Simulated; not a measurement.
Ba₂In: stable or not

It was reached by relaxing an invented guess, and it needn't be the stable form of this composition.

Level of theory: DFT PBE, scalar-relativistic, plane waves, PAW. The final run on the 3-atom cell used 420 eV, a Γ-centred 10×10×10 mesh, 0.10 eV smearing and no spin polarisation.

```cif
data_structure
_symmetry_space_group_name_H-M 'P 1'
_symmetry_Int_Tables_number 1
_cell_length_a 6.0110
_cell_length_b 6.0110
_cell_length_c 6.0110
_cell_angle_alpha 60.000
_cell_angle_beta 60.000
_cell_angle_gamma 60.000
_cell_volume 153.58
loop_
_atom_site_label
_atom_site_type_symbol
_atom_site_fract_x
_atom_site_fract_y
_atom_site_fract_z
_atom_site_occupancy
Ba1 Ba 0.25000 0.25000 0.25000 1
Ba2 Ba 0.75000 0.75000 0.75000 1
In1 In 0.00000 0.00000 0.00000 1
```

Formation energies are uncorrected and refer to the elements' standard structures at the same level.

**Question.** These tests were run: energy against the elements; phonons at Γ. What do they show?

**Answer.**

| test | result |
| --- | --- |
| energy against the elements | −0.24 eV/atom |
| phonons at Γ | lowest optical mode 69 cm⁻¹ |

It fails none of these tests. Other phases of the system weren't compared here, so this isn't yet thermodynamic stability. Phonons away from Γ weren't computed.

The run for the phonons used a 10×10×10 k mesh and Fermi–Dirac smearing of 0.15 eV.

Wall-clock times, where recorded: PBE single point (3 atoms), 1.9 s; PBE cell relaxation (2 runs, 3 atoms), 18 to 24 s each; PBE phonon run, 2.5 min. They ran on one thread of Intel Xeon Platinum 8259CL (Skylake/Cascade Lake). This isn't a like-for-like benchmark. The hosts were shared, and the program was a development build.
